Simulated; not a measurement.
# Tetragonal deformation path in ZrO2

Level of theory: DFT LDA, scalar-relativistic, plane waves, PAW. The runs took a 420 eV cutoff, a Γ-centred 6×6×8 mesh and Gaussian smearing (0.05 eV). No spin polarisation. Energies are free energies at this smearing, counted from the undisturbed cell; pressure is positive in compression.

The undisturbed cell (relaxed at this level; this rutile-type form isn't the usual structure):

```
CELL_PARAMETERS angstrom
4.81304 0.00000 0.00000
0.00000 4.81304 0.00000
0.00000 0.00000 3.22190
ATOMIC_POSITIONS crystal
Zr 0.00000 0.00000 0.00000
Zr 0.50000 0.50000 0.50000
O 0.69440 0.30560 0.00000
O 0.19440 0.19440 0.50000
O 0.80560 0.80560 0.50000
O 0.30560 0.69440 0.00000
```

At fixed volume and fractional coordinates, lengths along (0.000, 0.000, 1.000) are scaled against those across it; ρ is that ratio over its starting value.

```csv
ρ,ΔE (meV/atom),gap on the mesh (eV)
0.800,407.1,2.71
0.850,211.0,3.41
0.920,53.5,3.62
0.960,12.5,3.63
1.000,0.0,3.61
1.050,16.9,3.51
1.100,62.8,3.43
1.200,218.3,2.93
1.300,435.4,2.29
```

Cost: 9 runs of about 1.2 core-minutes in all, on AMD EPYC (Zen 3) (shared hosts).